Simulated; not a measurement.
With DFT-PBE+D3(BJ) with PAW potentials, C in the trigonal phase (R-3m; C on 6c, C on 6c) relaxes to a = 2.465 Å, c = 20.879 Å. C on 6c has 3 nearest neighbours from 1.42 Å (trigonal planar); C on 6c has 3 nearest neighbours from 1.42 Å (trigonal planar).

Electronic character: no gap, with almost no states at the Fermi level (zero-gap or semimetallic).

The bulk modulus is 28.7 GPa.

The first step of the workflow began from a Materials Project structure, measured or hypothetical; the Crystallography Open Database files this formula in space group No. 166, but the cells were not matched. It is not the phase usual at ambient conditions (space group No. 194, 227). The cell was relaxed with PBE+D3(BJ) under the symmetry of its start; its stability against distortions is not shown here.

Potentials: the later of the program's two PAW sets.
